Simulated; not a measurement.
In r²SCAN (plane waves, PAW), K₃BrO in the anti-perovskite structure (Pm-3m) relaxes to a = 5.191 Å. Br has 12 nearest neighbours from 3.67 Å (cuboctahedral); O has 6 nearest neighbours from 2.60 Å (octahedral). Its formation energy from the elements is -1.49 eV/atom, with no fitted shifts.

It is gapped at this level: 1.36 eV (direct). The valence maximum lies at Γ and the conduction minimum at Γ. HSE06 on the same cell gives 2.15 eV. Gap from r²SCAN with spin–orbit coupling: 1.36 eV. Electrons at the band edge weigh 0.39 mₑ (isotropic).

The bulk modulus is 22.6 GPa. The relaxed-ion elastic constants in GPa are C11 = 51.0, C12 = 8.4, C44 = 11.0. The elastic constants imply a Debye temperature near 259 K. Bader charges are K +0.80, Br -0.86, O -1.53 e.

The first step of the workflow began from a Materials Project structure, measured or hypothetical; the Crystallography Open Database copy checked does not list it. Whether it is the stable phase at ambient conditions was not checked. The r²SCAN relaxation kept the symmetry of its start; whether a distortion lowers the energy is not shown. The references are the lowest solids computed at this level, not always the standard phases (solids in place of the gases). Scalar-relativistic: spin–orbit coupling is off unless named, which matters more the heavier the elements.

Potentials: the later of the program's two PAW sets.
